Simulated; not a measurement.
# Strain and the gap of BeSnP2 (ordering on zincblende)

An ordered 4-atom cell of BeSnP2 on the zincblende lattice (R3m), relaxed with r2SCAN in a plane-wave code. It is trigonal, R3m (No. 160); conventional cell a = 3.838 Å, c = 18.903 Å, 20.09 Å³ an atom. Be has 4 P at 2.24–2.25 Å; Sn has 4 P at 2.46–2.51 Å; P has 3 Be at 2.25 Å and 1 Sn at 2.46 Å; P has 1 Be at 2.24 Å and 3 Sn at 2.51 Å.

The axes x, y and z are those of this cell:
```
Be Sn P
1.0
     1.91885    1.10785    6.30084
    -1.91885    1.10785    6.30084
     0.00000   -2.21570    6.30084
Be Sn P
1 1 2
Direct
  0.00690 0.00690 0.00690
  0.49238 0.49238 0.49238
  0.36227 0.36227 0.36227
  0.88845 0.88845 0.88845
```

Unstrained: The PBE gap is indirect, 0.522 eV (Γ to F), below the direct gap of 0.836 eV at Γ. r2SCAN gives an indirect gap of 0.772 eV, from Γ to F; the least direct gap is 1.207 eV at Γ. With HSE06 the valence top lies at Γ and the conduction bottom at F, 1.210 eV higher; the smallest vertical gap, at Γ, is 1.620 eV. Meshes: PBE 8×8×8, r2SCAN 8×8×8, HSE06 6×6×6. Strains are changes of length per length. After each strain the atoms were relaxed again with r2SCAN within the symmetry that the strain leaves, so tilts or polar shifts that break it weren't tested; points keep the names that they have in the unstrained zone. The cell comes from a prototype generator: it can be a known phase or a hypothetical one. Spin polarisation is off.

Changes of the least gap in eV (an overlap counts as a negative gap):
```json
{"strain": "uniaxial +0.5 % along x", "volume change (%)": "+0.5", "space group": "Cm", "PBE": "-0.032", "r2SCAN": "-0.031", "HSE06": "-0.039", "energy rise, r2SCAN (meV/atom)": "0.2"}
{"strain": "uniaxial +2.5 % along z", "volume change (%)": "+2.5", "space group": "R3m", "PBE": "-0.066", "r2SCAN": "-0.077", "HSE06": "-0.064", "energy rise, r2SCAN (meV/atom)": "6.0"}
{"strain": "epitaxial -5.0 % in the xy plane, free normal strain +2.19 %", "volume change (%)": "-7.8", "space group": "R3m", "PBE": "-0.482", "r2SCAN": "-0.531", "HSE06": "-0.558", "energy rise, r2SCAN (meV/atom)": "61.8"}
{"strain": "isotropic -5.0 % on every length", "volume change (%)": "-14.3", "space group": "R3m", "PBE": "-0.165", "r2SCAN": "-0.182", "HSE06": "-0.259", "energy rise, r2SCAN (meV/atom)": "124.9"}
```

Uniaxial +0.5 % along x, other directions held. HSE06: the gap goes from 1.210 to 1.171 eV (-0.039 eV); the F points, equivalent before, split by 38 meV, and the conduction bottom lies at those like (1/2, 1/2, 0); with r2SCAN the top three valence levels at Γ, grouped 2+1 from the top over 391 meV, become 1+1+1 over 395 meV. Stress change with r2SCAN, compression positive: xx -0.75, yy -0.19, zz -0.18, yz +0.06 GPa.

Uniaxial +2.5 % along z, other directions held. HSE06: the gap goes from 1.210 to 1.146 eV (-0.064 eV); with r2SCAN the top three valence levels at Γ, grouped 2+1 from the top over 391 meV, become 2+1 over 532 meV. Stress change with r2SCAN, compression positive: xx -0.80, yy -0.80, zz -3.72 GPa.

Epitaxial -5.0 % in the xy plane, free normal strain +2.19 %. HSE06: the gap goes from 1.210 to 0.652 eV (-0.558 eV). Stress change with r2SCAN, compression positive: xx +10.79, yy +10.79, zz 0.00 GPa.

Isotropic -5.0 % on every length. HSE06: the gap goes from 1.210 to 0.951 eV (-0.259 eV); with r2SCAN the top three valence levels at Γ, grouped 2+1 from the top over 391 meV, become 2+1 over 183 meV. Stress change with r2SCAN, compression positive: xx +15.46, yy +15.46, zz +16.52 GPa. For HSE06, dE_g/d ln V = 1.7 eV over this step.

No spin-orbit coupling is included; it can move band edges with weight on the heavy atoms by tenths of an eV.

The splittings at Γ are without spin-orbit coupling, which regroups them where it is of like size.

Wall-clock times with 4 atoms in the input: PBE single point (5 runs), 3.8 to 9.1 s each; r2SCAN single point (5 runs), 7.7 to 17 s each; HSE06 single point (5 runs), 2.4 to 3.3 min each. They ran on 4 threads of Arm Neoverse V1. Launch command: `dft run input.yaml --threads 4 --pin off --max-ram 4608MiB --backend cpu --events-out ev --progress --plain --runs-dir out`. Each time covers all that its run computed. The hosts were shared, so the times are rough. The program was a development build.
